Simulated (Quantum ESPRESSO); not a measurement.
Field gradients of LaGaO$_{3}$ from a PBE PAW density (pw.x of a modified build of Quantum ESPRESSO, JTH datasets) with the all-electron reconstruction of Petrilli and co-workers, 30 Ha, k-mesh 5×5×5 through Γ:

```yaml
crystal:
  lattice:
    - [2.79741, 1.61509, 4.48679]
    - [-2.79741, 1.61509, 4.48679]
    - [0.00000, -3.23017, 4.48679]
  atoms:
    - { symbol: La, position: [0.25000, 0.25000, 0.25000] }
    - { symbol: La, position: [0.75000, 0.75000, 0.75000] }
    - { symbol: Ga, position: [0.00000, 0.00000, 0.00000] }
    - { symbol: Ga, position: [0.50000, 0.50000, 0.50000] }
    - { symbol: O, position: [0.75000, 0.18085, 0.31915] }
    - { symbol: O, position: [0.25000, 0.81915, 0.68085] }
    - { symbol: O, position: [0.31915, 0.75000, 0.18085] }
    - { symbol: O, position: [0.68085, 0.25000, 0.81915] }
    - { symbol: O, position: [0.18085, 0.31915, 0.75000] }
    - { symbol: O, position: [0.81915, 0.68085, 0.25000] }
```
The geometry is a computed Materials Project entry, not a measured one. It is LaGaO3 in R-3c; whether this form has been observed was not checked. Stability against distortions was not tested. The run has no spin polarisation.

Vzz is the sum of three terms, each taken along its main axis: the smooth valence density, the ions (nucleus and frozen core) with the augmentation charges of all other spheres, and the all-electron minus smooth density in the atom's own sphere. The split hangs on the datasets.  Cores are frozen. Against all-electron runs on small test molecules, this scheme's |Vzz| missed by −8 % on Ga, −2 to +6 % on O. La had no test against all-electron runs. Spin–orbit coupling is left out, a limit on La.

```json
[
 {"site": "La (atoms 1, 2)", "smooth valence density": "0.029", "ions and other spheres": "-0.035", "own sphere": "(withheld)", "Vzz (a.u.)": "(withheld)"},
 {"site": "Ga (atoms 3, 4)", "smooth valence density": "0.025", "ions and other spheres": "-0.023", "own sphere": "(withheld)", "Vzz (a.u.)": "(withheld)"},
 {"site": "O (atoms 5, 6, 7, 8, 9, 10)", "smooth valence density": "0.052", "ions and other spheres": "0.096", "own sphere": "(withheld)", "Vzz (a.u.)": "(withheld)"}
]
```

Task: Fill in the missing entries.

Result: 
- La (atoms 1, 2), own sphere: 1.187
- La (atoms 1, 2), Vzz (a.u.): 1.182
- Ga (atoms 3, 4), own sphere: 0.061
- Ga (atoms 3, 4), Vzz (a.u.): 0.063
- O (atoms 5, 6, 7, 8, 9, 10), own sphere: 0.466
- O (atoms 5, 6, 7, 8, 9, 10), Vzz (a.u.): 0.614
